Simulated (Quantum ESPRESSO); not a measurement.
```yaml
crystal:
  lattice:
    - [4.19759, 0.00000, 0.00000]
    - [0.00000, 4.19759, 0.00000]
    - [0.00000, 0.00000, 4.19759]
  atoms:
    - { symbol: Sr, position: [0.50000, 0.50000, 0.50000] }
    - { symbol: Zr, position: [0.00000, 0.00000, 0.00000] }
    - { symbol: O, position: [0.00000, 0.50000, 0.00000] }
    - { symbol: O, position: [0.50000, 0.00000, 0.00000] }
    - { symbol: O, position: [0.00000, 0.00000, 0.50000] }
```
The cell comes from the Materials Project (a computed structure). It is SrZrO3 in Pm-3m; whether this form has been observed was not checked. Stability against distortions was not tested. The run has no spin polarisation.

With PBE (a modified build of Quantum ESPRESSO; gradients by PAW reconstruction on its ground state; JTH PAW datasets, 22.5 Ha):

| quantity | PBE |
|---|---|
| Vzz O (a.u.) | -0.210 |

Cores are frozen. Against all-electron runs on small test molecules, this scheme's |Vzz| missed by −2 to +6 % on O. The structure is static (0 K, no zero-point motion).

Task: What does the LDA, on its own JTH datasets and the same geometry, give?

Result: 
```csv
quantity,LDA,LDA − PBE
Vzz O (a.u.),-0.246,-0.036
```
